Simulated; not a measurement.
Relaxed-ion elastic tensor of Y2C (anti-CdI2 type, P-3m1) in GPa (Voigt order), plane-wave PAW PBEsol; density 4.68 g/cm³, 22.45 Å³ per atom.

|  | 1 | 2 | 3 | 4 | 5 | 6 |
|---|---|---|---|---|---|---|
| 1 | 139 | 48.3 | 14.4 | -1.1 | 0.0 | 0.0 |
| 2 | 48.3 | 139 | 14.4 | 1.1 | 0.0 | 0.0 |
| 3 | 14.4 | 14.4 | 99.7 | 0.0 | 0.0 | 0.0 |
| 4 | -1.1 | 1.1 | 0.0 | -0.5 | 0.0 | 0.0 |
| 5 | 0.0 | 0.0 | 0.0 | 0.0 | -0.5 | -1.1 |
| 6 | 0.0 | 0.0 | 0.0 | 0.0 | -1.1 | 45.4 |

Q: Is the crystal mechanically stable?

A: On the edge, within the error: the smallest eigenvalue of C is -0.5 GPa.

The cell is a constructed one: a structure type filled with these elements; neither database checked (COD, Materials Project) lists it. COD files the formula under space group No. 166, so this cell is another polymorph or a model. Its standing as an ambient phase is unchecked. Symmetry was held in the PBEsol relaxation; of distortions, only those at the zone centre were tested. No spin polarisation was allowed. As this level gives no gap, shear constants depend on the k-mesh and smearing (Fermi–Dirac, 0.1 eV here).

Potentials: the earlier of the program's two PAW sets. The files were generated under PBE; for other functionals the program regenerates the frozen cores, and for LDA and PBEsol the local potential too.
